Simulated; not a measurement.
As (A7 type, space group R-3m)

```xyz
2
Lattice="1.8917 1.0922 3.3698 -1.8917 1.0922 3.3698 0.0000 -2.1844 3.3698" Properties=species:S:1:pos:R:3 pbc="T T T"
As     0.0000     0.0000     2.3280
As     0.0000     0.0000     7.7814
```

Scan: atom 2 (As, nearest neighbour As at 2.535 Å; its periodic images, 3.78 Å or more away, move with it) is displaced along Cartesian z, direction (0.000, 0.000, 1.000) in Cartesian axes, by s. The other atoms stay.

These are PBE-D3(BJ) (plane waves to 420 eV, PAW, scalar-relativistic) values and carry that method's errors. k mesh 9×9×9 (Γ-centred), Fermi-Dirac smearing 0.05 eV. The energy includes the smearing's −TS. With partly filled bands, energies and forces of such displacements shift with the k mesh and the smearing. F∥ is the force on the atom along that direction. As was relaxed with its symmetry unable to fall. The zero of ΔE is the undisplaced structure.

Give the computed ΔE (meV/cell) and F∥ (eV/Å) at s (Å) = -0.250, -0.200, -0.150, -0.100, 0.100, 0.150, 0.200, 0.250.


```
s (Å)   ΔE (meV/cell)  F∥ (eV/Å)
------  -------------  ---------
-0.250            168      0.920
-0.200            121      0.942
-0.150             76      0.859
-0.100             37      0.666
0.100              40     -0.841
0.150              94     -1.295
0.200             170     -1.751
0.250             269     -2.195
```

(A displaced cell: forces are minus the slopes of the energy, force constants its curvatures, and phonons follow from these.)
